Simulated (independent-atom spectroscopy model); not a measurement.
# Photoelectron survey of Y₄S₃N₂

Material: Y₄S₃N₂, density 4.168 g/cm³ (from a DFT-relaxed cell). Simulated without chemical shifts from Dirac-Slater cross sections, dipole angular factors and TPP-2M paths; analyser transmission is flat. The TPP-2M gap parameter is set to 0, which shortens the paths if the solid is an insulator. Listed are full shells bound by more than 14 eV, with kinetic energy above 150 eV and area above 1 % of the strongest (a doublet is listed only if both partners pass the cuts on binding and kinetic energy, and then whole if its stronger partner passes 1 %); Auger lines and the 2s levels of N, O and F are left out, and shallow levels are bands in real solids.

Input settings:

```yaml
task: "xps"
elements: ["Y", "S", "N"]
counts: [4, 3, 2]
density: 4.168   # g/cm^3
photon_energy: 1486.7   # eV
source_analyser_angle: 60   # deg
valence_electrons: 40
tpp_gap_parameter: 0.0   # eV
```

Conditions: photon energy 1486.7 eV, 60° between source and analyser.

Peaks as binding energy (eV) (assignment, relative intensity): 23.1 (Y 4p3/2, 14.8), 24.4 (Y 4p1/2, 7.7), 43.8 (Y 4s, 8.2), 155.8 (Y 3d5/2, 78.4), 157.7 (Y 3d3/2, 54.0), 162.5 (S 2p3/2, 18.4), 163.6 (S 2p1/2, 9.4), 230.9 (S 2s, 24.3), 298.8 (Y 3p3/2, 100.0), 310.6 (Y 3p1/2, 51.0), 392.0 (Y 3s, 40.5), 401.6 (N 1s, 18.0).

Q: How do the shares of the listed intensity compare with the atomic fractions?

A: Y: 83.5 % of the intensity, 44.4 % of the atoms; S: 12.3 % of the intensity, 33.3 % of the atoms; N: 4.2 % of the intensity, 22.2 % of the atoms. Subshell cross sections and mean free paths differ from peak to peak.
